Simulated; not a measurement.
# BaNa2V2CoO8: Electric field gradients

The cell is a diffraction structure from the COD, ions relaxed with PBE at fixed cell.

```yaml
crystal:
  lattice:
    - [5.54890, 0.00000, 0.00000]
    - [-2.77445, 4.80549, 0.00000]
    - [0.00000, 0.00000, 7.07410]
  atoms:
    - { symbol: Na, position: [0.66667, 0.33333, 0.66136] }
    - { symbol: Na, position: [0.33333, 0.66667, 0.33864] }
    - { symbol: Ba, position: [0.00000, 0.00000, 0.00000] }
    - { symbol: V, position: [0.33333, 0.66667, 0.76832] }
    - { symbol: V, position: [0.66667, 0.33333, 0.23168] }
    - { symbol: Co, position: [0.00000, 0.00000, 0.50000] }
    - { symbol: O, position: [0.66667, 0.33333, 0.99078] }
    - { symbol: O, position: [0.33333, 0.66667, 0.00922] }
    - { symbol: O, position: [0.33326, 0.16663, 0.32223] }
    - { symbol: O, position: [0.83337, 0.16663, 0.32223] }
    - { symbol: O, position: [0.83337, 0.66674, 0.32223] }
    - { symbol: O, position: [0.16663, 0.33326, 0.67777] }
    - { symbol: O, position: [0.16663, 0.83337, 0.67777] }
    - { symbol: O, position: [0.66674, 0.83337, 0.67777] }
```

Atoms are numbered from 1 in the order listed; like atoms form one site, named after its first atom.

Computed with an electronic-structure code: DFT, PBE+U (U = 3.4 eV on Co d), plane waves and PAW, scalar-relativistic, collinear spin, 420 eV cutoff, Γ-centred 4×4×3 k-points, Fermi–Dirac smearing 0.02 eV. Start moments as typed (μB): 3 on each Co, none on the rest.

C_Q = eQV_zz/h, which is 24.18 MHz for Q = 1 b and V_zz = 10²¹ V/m²; η = (V_xx − V_yy)/V_zz.

²³Na: I = 3/2, Q = 104.0 mb; ¹³⁷Ba: I = 3/2, Q = 236.0 mb; ⁵¹V: I = 7/2, Q = -52.00 mb; Co-59: I = 7/2, Q = 420.0 mb; 17O: I = 5/2, Q = -25.58 mb. Nuclear quadrupole moments: year-2017 set (Pyykkö).

**Question.** Which values are expected at the nuclei?

**Answer.** 

```csv
site,atoms (order as listed),first shell,V_zz (10²¹ V/m²),η,C_Q (MHz)
Na,"1, 2",1 O at 2.33 Å; also 9 O at 2.78–2.88 Å,-0.51,0.05,-1.28
Ba,3,12 O at 2.79–3.20 Å,-17.18,0.01,-98.1
V,"4, 5",4 O at 1.70–1.73 Å,-3.03,0.03,3.82
Co,6,6 O at 2.04 Å,11.67,0.24,118
O7,"7, 8",1 V at 1.70 Å; also 1 Na at 2.33 Å,0.62,0.21,-0.382
O9,"9, 11, 12, 14","1 V at 1.73 Å, 1 Co at 2.04 Å, angle 164°; also 3 Na at 2.78–2.88 Å, 1 Ba at 2.79 Å",2.90,0.26,-1.79
O10,"10, 13","1 V at 1.73 Å, 1 Co at 2.04 Å, angle 164°; also 3 Na at 2.78–2.88 Å, 1 Ba at 2.79 Å",2.89,0.10,-1.79
```

The largest force is 0.6 eV/Å, so the atoms aren't at the calculated equilibrium and relaxing them would move these values. The electronic state that the run reached has lower symmetry than the atoms (orbital or charge order), so like atoms can differ and cubic sites can carry a gradient. The program didn't check the stability of this electronic state in full, so a lower one may lie near. Without spin–orbit coupling (the program notes it for Ba) the gradients can shift by some per cent, and by up to a factor of two, as the program warns. With these PAW files V_zz is typically within 2 to 3 % of all-electron values, but misses above 10 % occur on Co. All moments are parallel here, as the start or the cell imposes; many such compounds order antiparallel, where fields and spin densities carried over to other atoms largely cancel. The magnetic order is the one that the run reached from its start moments, not necessarily the measured one.

Hardware: 1 thread of Arm Neoverse V1 (aarch64; 8 cores open to the job, memory cap 3.0 GiB, no GPU), a shared host with a load of 0.7 a core. Wall time 11 min, CPU time 11 min, peak memory 2.1 GiB.
